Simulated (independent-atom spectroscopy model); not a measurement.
Calculated: specular X-ray reflectivity by Parratt recursion with Névot-Croce roughness and Henke factors; no beam divergence or background; θ is the grazing angle of incidence, not 2θ. Photon energy 8047.8 eV (λ = 1.5406 Å).

**Question.** A film of GaN lies on Si (density 2.33 g/cm³, roughness 0.5 nm). What thickness, density and surface roughness give this curve?

(θ (°), log₁₀ R): (0.080, 0.00), (0.110, -0.01), (0.140, -0.01), (0.170, -0.01), (0.200, -0.01), (0.230, -0.02), (0.260, -0.02), (0.290, -0.03), (0.320, -0.07), (0.350, -0.75), (0.380, -0.61), (0.410, -1.75), (0.440, -1.04), (0.470, -1.56), (0.500, -1.85), (0.530, -1.47), (0.560, -1.99), (0.590, -2.34), (0.620, -1.84), (0.650, -2.12), (0.680, -2.95), (0.710, -2.25), (0.740, -2.22), (0.770, -2.89), (0.800, -2.84), (0.830, -2.44), (0.860, -2.68), (0.890, -3.47), (0.920, -2.86), (0.950, -2.71), (0.980, -3.16), (1.010, -3.57), (1.040, -2.99), (1.070, -3.01), (1.100, -3.61), (1.130, -3.58), (1.160, -3.16), (1.190, -3.31), (1.220, -3.99), (1.250, -3.63)

**Answer.** The curve was made with thickness 37.4 nm, density 6.04 g/cm³ and roughness 0.33 nm. In a fit the fringe spacing fixes the thickness, the fringe contrast, and the critical angle where the film's is the higher one, the density, and the decay at high angle the roughness. Three successive clear minima on this grid, from 1.01° to 1.22°, give λ/(2Δsin θ) ≈ 42 nm without a refraction correction.
